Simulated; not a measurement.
Li2H6PtO6: ¹⁷O NMR of the central transition

Cell: a computed structure from the Materials Project (it need not be an observed phase), atoms as given.

Space group P-3 (No. 147); a = 5.5047, c = 4.8248 Å, γ = 120.00°.

```csv
site,Wyckoff,site symmetry,x,y,z
Li,2d,3..,0.3333,0.6667,0.9440
H,6g,1,0.6538,0.7757,0.3852
Pt,1a,-3..,0.0000,0.0000,0.0000
O,6g,1,0.6879,0.6872,0.2258
```

One atom of each set is listed.

Level of theory: DFT, r2SCAN, plane waves and PAW, scalar-relativistic, 500 eV cutoff, Γ-centred 5×5×5 k-points, Fermi–Dirac smearing 0.02 eV.

¹⁷O has I = 5/2 and Q = -25.58 mb (Pyykkö 2018); at 18.8 T its Larmor frequency is ν₀ = 108.6 MHz. Only the quadrupole interaction is simulated: positions count from each site's isotropic chemical shift, and shift anisotropy, dipolar and J coupling are left out.

Simulated pattern of one O site (static powder, Gaussian broadening 2 kHz):

(offset (kHz), height): (-24.83, 0), (-23.59, 6), (-22.36, 23), (-21.12, 35), (-19.88, 37), (-18.64, 39), (-17.41, 40), (-16.17, 42), (-14.93, 44), (-13.69, 46), (-12.45, 49), (-11.22, 51), (-9.98, 55), (-8.74, 59), (-7.50, 65), (-6.27, 73), (-5.03, 87), (-3.79, 100), (-2.55, 94), (-1.31, 86), (-0.08, 85), (1.16, 87), (2.40, 94), (3.64, 90), (4.87, 59), (6.11, 42), (7.35, 38), (8.59, 35), (9.82, 31), (11.06, 21), (12.30, 5), (13.54, 0)

Q: Which |C_Q| and η does the pattern imply?

A: The pattern spans 34.1 kHz before broadening and its centre of gravity is at -4.65 kHz, which fixes P_Q; the places of the horns and steps fix η. That gives P_Q = 9.17 MHz, |C_Q| = 8.47 MHz and η = 0.72. The sign of C_Q can't be read from the pattern.

At O V_zz stands upright on the plane through its three neighbours (within 9°).

At this cell the r2SCAN pressure is -5 GPa, so with r2SCAN the cell would shrink if it were relaxed. The entry's cell may itself be off. The largest force is 0.5 eV/Å, so the atoms aren't at the calculated equilibrium and relaxing them would move these values. Without spin–orbit coupling the gradients at and beside Pt can be off by some per cent, at some sites by more.

Hardware: 1 thread of AMD EPYC 7R43 64-Core Processor (Zen 3) (x86_64; 48 cores open to the job, memory cap 2.5 GiB, no GPU), a shared host with a load of 0.6 a core. Wall time 34 s, CPU time 34 s, peak memory 0.86 GiB.
